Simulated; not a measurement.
In plane-wave PAW r²SCAN, Sc$_{2}$Si$_{2}$O$_{7}$ in the monoclinic phase (C2/m; Pearson symbol mS22) relaxes to a = 6.514 Å, b = 8.499 Å, c = 4.688 Å, β = 102.8°. Si has 4 nearest neighbours from 1.61 Å (tetrahedral); O on 2c has 2 nearest neighbours from 1.61 Å (linear). Its formation energy from the elements is -3422 meV/atom, with no fitted shifts.

The Kohn–Sham gap is 4.95 eV (indirect). HSE06 on the same cell gives 6.39 eV. Electrons at the band edge weigh 1.7, 2.0, 2.4 mₑ (principal values).

An equation-of-state fit gives a bulk modulus of 167 GPa. The elastic constants imply a Debye temperature near 709 K. Born charges are Sc +3.71, Si +3.64, O -2.17 to -1.99 e. Without the LO–TO term the highest mode at Γ lies at 1159 cm^-1. Bader charges are Sc +2.17, Si +3.34, O -1.71 to -1.55 e.

The first step of the workflow began from a Materials Project structure, measured or hypothetical; the Crystallography Open Database files this formula in space group No. 12, but the cells were not matched. Whether it is the stable phase at ambient conditions was not checked. Symmetry was held in the r²SCAN relaxation; whether a distortion lowers the energy is not shown. The run is not spin-polarised. The references are the lowest solids computed at this level, not always the standard phases (solids in place of the gases).

Potentials: the later of the program's two PAW sets.
